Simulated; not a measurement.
A starting guess for TiO$_{2}$:

```
CELL_PARAMETERS angstrom
     -1.89250     1.89250     4.75700
      1.89250    -1.89250     4.75700
      1.89250     1.89250    -4.75700
ATOMIC_POSITIONS crystal
  Ti 0.50000 0.50000 0.00000
  Ti 0.25000 0.75000 0.50000
  O  0.29190 0.29190 0.00000
  O  0.04190 0.54190 0.50000
  O  0.45810 0.95810 0.50000
  O  0.70810 0.70810 0.00000
```

Question: What pressure and largest force component does plane-wave PAW r²SCAN find here?

Answer: 0.4 GPa and 0.01 eV/Å.

Question: Cell and atoms are relaxed under the start's symmetry. What changes?

Answer: The volume grows by 0.4 % and the energy changes by 0 meV/atom; space group I4_1/amd. Structure at the end of this first relaxation, on a 9×9×9 k-mesh:
```
CELL_PARAMETERS angstrom
     -1.88896     1.88896     4.79172
      1.88896    -1.88896     4.79172
      1.88896     1.88896    -4.79172
ATOMIC_POSITIONS crystal
  Ti 0.50000 0.50000 0.00000
  Ti 0.25000 0.75000 0.50000
  O  0.29271 0.29271 0.00000
  O  0.04271 0.54271 0.50000
  O  0.45729 0.95729 0.50000
  O  0.70729 0.70729 0.00000
```

The cell was relaxed with r²SCAN under the symmetry of its start. The run is not spin-polarised.

Potentials: the later of the program's two PAW sets.
